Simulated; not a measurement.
NaH (rock salt, Fm-3m) at seven volumes, r²SCAN in a plane-wave PAW code, scaled uniformly. One row is withheld.

```
V (Å³/atom)  P (GPa)  gap on the k-mesh (eV)
-----------  -------  ----------------------
12.538          2.75                    4.59
12.951             ?                       ?
13.365          0.79                    4.47
13.778          0.00                    4.42
14.191         -0.68                    4.36
14.605         -1.27                    4.31
15.018         -1.79                    4.26
```

Fit the shown pressures and predict the withheld one.

P = (3/2)B₀(x^(7/2) − x^(5/2))[1 + (3/4)(B′ − 4)(x − 1)] with x = (V₀/V)^(2/3). Least squares on the six rows gives V₀ = 13.779 Å³/atom, B₀ = 24.4 GPa, B′ = 3.75. At V = 12.951, x = 1.0422 and P = 1.70 GPa. The run itself gave 1.70 GPa.

Do the same for the gap.

A parabola in y = ln(V/V₀) gives E_g = 4.42 + (-1.8)y + (0)y² eV; at y = -0.0620 that is 4.53 eV. The run gave 4.53 eV.

The r²SCAN relaxation kept the symmetry of its start; phonons on a q-mesh show no instability.

Potentials: the later of the program's two PAW sets.
